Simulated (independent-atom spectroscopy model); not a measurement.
Simulated ion backscattering from a thin film (Rutherford cross sections with L'Ecuyer screening, mean atomic weights, no energy loss or resonances); ideal resolution, and atoms about as light as the ion give no peak. Conditions: 2 MeV ⁴He ions, scattering angle 160°.

Question: Which composition gives this spectrum?

```csv
energy (keV),relative intensity
742,3.0
1786,40.8
1804,100.0
```

In this model the signal per atom, relative to the largest, is 0.0149 for the peak at 742, 0.817 for the peak at 1786, 1.00 for the peak at 1804.

A. Ba₂Sm₃O₃
B. Ba₂Sm₂O₅
C. Ba₂Sm₄O₅
D. BaSm₂O₄

Answer: D. Assignments: 742 O, 1786 Ba, 1804 Sm. Intensity over signal per atom gives O 3.0/0.0149 ≈ 200, Ba 40.8/0.817 ≈ 50, Sm 100.0/1.00 ≈ 100, in the ratio 4 : 1 : 2.
